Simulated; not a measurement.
Q: Each is relaxed and computed with an electronic-structure code at the PBE level (PAW). Which is the only metal?
(A) BAs, NiAs type
(B) AlBN2, chalcopyrite
(C) BN, Pm-3n (B on 6c, N on 6d)
(D) BeS, NiAs type

A: A, BAs, NiAs type. BAs: metal; BN: gap 4.55 eV (indirect); AlBN2: gap 2.89 eV (direct); BeS: gap 1.44 eV (indirect). Constructed cells (a structure type filled with these elements, in neither database checked): BeS, NiAs type. Typed or built starts, not in the databases checked: BAs, NiAs type; BN, Pm-3n (B on 6c, N on 6d); AlBN2, chalcopyrite. Not the usual ambient phase: BAs, NiAs type; BN, Pm-3n (B on 6c, N on 6d). Unstable at this level: BeS, NiAs type. All cells were relaxed under the symmetry of their starts (and spin orders); stability against distortions was not tested throughout. Scalar-relativistic: spin–orbit coupling is off unless named, which matters more the heavier the elements.

Potentials: the later of the program's two PAW sets.
